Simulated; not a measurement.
# Trial inputs on NaAl3

All trials start from this input:

```yaml
crystal:
  lattice:
    - [-2.187721, 2.187721, 3.980206]
    - [2.187721, -2.187721, 3.980206]
    - [2.187721, 2.187721, -3.980206]
  atoms:
    - { symbol: Na, position: [0.0, 0.0, 0.0] }
    - { symbol: Al, position: [0.75, 0.25, 0.5] }
    - { symbol: Al, position: [0.25, 0.75, 0.5] }
    - { symbol: Al, position: [0.5, 0.5, 0.0] }
basis:
  ecutwfc: 420
kpoints:
  mp_grid: { grid: [6, 6, 6] }
hamiltonian:
  xc: pbe
scf:
  occupations: { method: gaussian, width: 0.1 }
output:
  forces: true
  stress: true
  eigenvalues: true
```

Command:

```bash
dft run input.yaml --threads 1 --pin off --max-ram 1331MiB --backend cpu --events-out ev --progress --plain --runs-dir out
```

The run converges in 6 SCF iterations on 30 irreducible k-points: pressure -0.10 GPa, no gap.

These settings were drawn at random to show what each does; none of the numbers is a converged property of the crystal. Each trial's input is given as a difference from the reference's; energies are extrapolated to zero smearing where there is one, and pressure is positive in compression.

Trial 1:

```diff
 kpoints:
-  mp_grid: { grid: [6, 6, 6] }
+  mp_grid: { grid: [2, 2, 2] }
 scf:
+  lower_state_search: "off"
```

How does this run end?

The run converges in 6 SCF iterations on 4 irreducible k-points: energy 151 meV per atom above the reference, pressure -0.56 GPa, no gap.

Trial 2 (atom left out):

```diff
 crystal:
   atoms:
-    - { symbol: Al, position: [0.25, 0.75, 0.5] }
 kpoints:
-  mp_grid: { grid: [6, 6, 6] }
+  mp_grid: { grid: [4, 4, 4] }
+  band_path: { path: [[0, 0, 0], [0.5, 0, 0], [0.5, 0.5, 0.5]], npoints: 4 }
 scf:
-  occupations: { method: gaussian, width: 0.1 }
+  occupations: { method: cold, width: 0.017 }
+accuracy: high
```

What does the program give?

The run converges in 10 SCF iterations on 13 irreducible k-points: pressure -2.22 GPa, no gap.

Trial 3 (origin moved):

```diff
 crystal:
   atoms:
-    - { symbol: Na, position: [0.0, 0.0, 0.0] }
-    - { symbol: Al, position: [0.75, 0.25, 0.5] }
-    - { symbol: Al, position: [0.25, 0.75, 0.5] }
-    - { symbol: Al, position: [0.5, 0.5, 0.0] }
+    - { symbol: Na, position: [0.055, 0.835, 0.455] }
+    - { symbol: Al, position: [0.805, 1.085, 0.955] }
+    - { symbol: Al, position: [0.305, 1.585, 0.955], spin: 3.0 }
+    - { symbol: Al, position: [0.555, 1.335, 0.455] }
 hamiltonian:
-  xc: pbe
+  xc: pbesol
+  dispersion: d3bjatm
 scf:
+  lower_state_search: standard
 output:
+  populations: true
+magnetization:
+  spin_polarized: true
```

What happens?

The run converges in 14 SCF iterations on 30 irreducible k-points: pressure -3.48 GPa, no gap, cell moment 0.00 μB. It warns that the starting moments were lost.

Trial 4:

```diff
 hamiltonian:
-  xc: pbe
+  xc: scan
 scf:
+  lower_state_search: "off"
+  mixing: { beta: 0.067, ndim: 12, preconditioner: kerker }
+  max_iter: 90
```

How does this run end?

The program refuses the input:

```text
Error: YAML parse error: error: line 16 column 7: hamiltonian.xc: unknown variant `scan`, expected one of `lda`, `lda-pw`, `pw92`, `pbe`, `pbesol`, `rpbe`, `revpbe`, `blyp`, `pbe0`, `revpbe0`, `b3lyp`, `b3lyp5`, `hse06`, `wpbeh`, `hiss`, `lc_wpbe`, `cam_b3lyp`, `hf`, `r2scan` …
```

Next try, with these keys changed back:

```diff
 hamiltonian:
-  xc: scan
+  xc: pbe
```

The run converges in 7 SCF iterations on 30 irreducible k-points: the reference's energy to 0.01 meV per atom, pressure -0.10 GPa, no gap.

Trial 5:

```diff
 scf:
-  occupations: { method: gaussian, width: 0.1 }
+  occupations: { method: cold, width: 0.016 }
+  n_extra_bands: 0
+  max_iter: 40
```

What happens?

The program refuses the input:

```text
Error: inconsistent input (scf.n_extra_bands, scf.occupations.method): n_bands = 9 leaves no empty band above the 9 bands per channel that the deck's 18 electrons occupy, and the occupations search for the Fermi level (a smearing at a finite width, or tetrahedra): a level found among occupied bands alone can fill a metal as an insulator …
```

Next try, with these keys changed back:

```diff
 scf:
-  n_extra_bands: 0
```

The run converges in 5 SCF iterations on 30 irreducible k-points: energy 0.20 meV per atom above the reference, pressure -0.10 GPa, no gap.

Trial 6 (atoms moved):

```diff
 crystal:
   atoms:
-    - { symbol: Na, position: [0.0, 0.0, 0.0] }
-    - { symbol: Al, position: [0.75, 0.25, 0.5] }
-    - { symbol: Al, position: [0.25, 0.75, 0.5] }
-    - { symbol: Al, position: [0.5, 0.5, 0.0] }
+    - { symbol: Na, position: [0.0084004052, -0.0469754768, -0.0472644027] }
+    - { symbol: Al, position: [0.7456293241, 0.2735840938, 0.5200148238] }
+    - { symbol: Al, position: [0.2188952607, 0.7788328093, 0.4099872417] }
+    - { symbol: Al, position: [0.5466429598, 0.4772702212, 0.006806862] }
-basis:
-  ecutwfc: 420
+basis: {}
 kpoints:
-  mp_grid: { grid: [6, 6, 6] }
+  mp_grid: { grid: [1, 1, 1] }
 hamiltonian:
+  dispersion: d3bj
 scf:
-  occupations: { method: gaussian, width: 0.1 }
+  occupations: { method: gaussian, width: 0.3 }
+  n_extra_bands: 8
+  mixing: { algorithm: msr1 }
+  initial_density: { chi_scale: 0, normalization: atom }
+  max_iter: 58
```

What happens?

The run converges in 15 SCF iterations on 1 irreducible k-point: pressure 18.51 GPa, largest force 1.934 eV/Å.

Trial 7:

```diff
-basis:
-  ecutwfc: 420
+basis: {}
 kpoints:
-  mp_grid: { grid: [6, 6, 6] }
+  mp_grid: { kspacing: 0.94 }
 scf:
+  eigensolver: { real_solve: false }
+  max_iter: 100
```

How does this run end?

The run converges in 6 SCF iterations on 6 irreducible k-points: energy 33.8 meV per atom below the reference, pressure -0.90 GPa, no gap.

Trial 8 (volume scaled):

```diff
 crystal:
   lattice:
-    - [-2.187721, 2.187721, 3.980206]
-    - [2.187721, -2.187721, 3.980206]
-    - [2.187721, 2.187721, -3.980206]
+    - [-2.1004210362, 2.1004210362, 3.8213777766]
+    - [2.1004210362, -2.1004210362, 3.8213777766]
+    - [2.1004210362, 2.1004210362, -3.8213777766]
 basis:
+  ecutrho_ratio: 12
 kpoints:
-  mp_grid: { grid: [6, 6, 6] }
+  mp_grid: { grid: [2, 2, 2], shift: [0, 0, 0.5] }
 hamiltonian:
+  dispersion: d3bj
 scf:
-  occupations: { method: gaussian, width: 0.1 }
+  occupations: { method: gaussian }
+magnetization:
+  spin_polarized: true
+  initial_magnetization: 4.0
```

How does this run end?

The run converges in 20 SCF iterations on 3 irreducible k-points: pressure 4.88 GPa, no gap, cell moment 0.50 μB. It warns that the mesh lowers the symmetry.

Trial 9:

```diff
 crystal:
   atoms:
-    - { symbol: Na, position: [0.0, 0.0, 0.0] }
+    - { symbol: Na, position: [0.0, 0.0, 0.0], spin: -1.0 }
 scf:
-  occupations: { method: gaussian, width: 0.1 }
+  occupations: { method: methfessel_paxton, width: 0.02 }
+  lower_state_search: "off"
 output:
+  populations: true
+magnetization:
+  spin_polarized: true
```

What happens?

The run converges in 14 SCF iterations on 30 irreducible k-points: energy 0.21 meV per atom above the reference, pressure -0.10 GPa, no gap, cell moment -0.03 μB. It warns that the starting moments were lost; that the state wasn't tested for a lower one.

Trial 10 (atom left out):

```diff
 crystal:
   atoms:
-    - { symbol: Al, position: [0.25, 0.75, 0.5] }
 basis:
-  ecutwfc: 420
+  ecutwfc: 270
+  ecutrho_ratio: 8
 hamiltonian:
+  pseudopotentials: { kind: nc }
 scf:
+  convergence: { dr2_threshold: "1e-4 eV" }
```

How does this run end?

The run converges in 6 SCF iterations on 30 irreducible k-points: pressure -1.94 GPa (unreliable at so low a cutoff), no gap. It warns that the cutoff lies under the recommended one, 1197 eV for these potentials; that the SCF threshold is loose for the forces; that the SCF threshold is loose for the stress.

Wall-clock times, where recorded: PBE single point (8 runs, 3 to 4 atoms), 1.4 to 14 s each; PBE+D3(BJ) single point (2 runs, 4 atoms), 1.7 to 7.1 s each; PBEsol+D3(BJ)+ATM single point (4 atoms), 22 s. They ran on one thread (processor not recorded). The times give a sense of scale, and aren't a controlled comparison. The program was a development build.
